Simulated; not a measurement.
Relaxed candidate structures of TaAs:

A. P-6m2 (No. 187), hP2, AFLOW prototype AB_hP2_187_d_a (B_h, as in WC); a = 3.408 Å, b = 3.408 Å, c = 3.450 Å, α = 90.00°, β = 90.00°, γ = 120.00°; Ta 1a (0.000, 0.000, 0.000); As 1f (0.667, 0.333, 0.500)

B. Pnma (No. 62), oP8, AFLOW prototype AB_oP8_62_c_c (B31, as in MnP); a = 6.2588 Å, b = 3.5090 Å, c = 6.4768 Å, α = 90.00°, β = 90.00°, γ = 90.00°; Ta 4c (0.494, 0.250, 0.317); As 4c (0.197, 0.750, 0.423)

C. P6₃mc (No. 186), hP8; a = b = 3.383 Å, c = 16.616 Å, α = β = 90.00°, γ = 120.00°; Ta 2a (0.000, 0.000, 0.017); Ta 2b (0.333, 0.667, 0.268); As 2a (0.000, 0.000, 0.169); As 2b (0.333, 0.667, 0.419)

D. Cmce (No. 64), oS16; a = 7.297 Å, b = 6.172 Å, c = 6.174 Å, α = 90.00°, β = 90.00°, γ = 90.00°; Ta 8d (0.189, 0.000, 0.000); As 8f (0.000, 0.166, 0.335)

E. Immm (No. 71), oI16; a = 6.1771 Å, b = 7.1274 Å, c = 7.4748 Å, α = β = γ = 90.00°; As 8n (0.204, 0.225, 0.000); Ta 8m (0.203, 0.000, 0.287)

F. Pm-3m (No. 221), cP2, CsCl type; a = b = c = 3.198 Å, α = β = γ = 90.00°; As 1b (0.500, 0.500, 0.500); Ta 1a (0.000, 0.000, 0.000)

Q: Rank these by energy per atom (lowest first), as r2SCAN (plane waves to 500 eV, PAW, scalar-relativistic) gives it.

A: A (reference, the lowest of the structures calculated here), B (+0.05 eV/atom), D (+0.32 eV/atom), F (+0.35 eV/atom), C (+0.86 eV/atom), E (+0.90 eV/atom)

1 run with a doubtful electronic state, a coarser numerical grid, an end not at rest or a source that can't be used is left out. Each run could gain symmetry but not lose that of its start, so entries can be saddle points. Known forms of TaAs include space group No. 109. That form is not among the structures calculated here. All of these are generated cells (placed on structure types, drawn at random, substituted or restacked) that were not matched to a known phase here. Static energies at zero pressure. The runs use different k-meshes, so differences are rounded accordingly. No spin polarisation in the result.
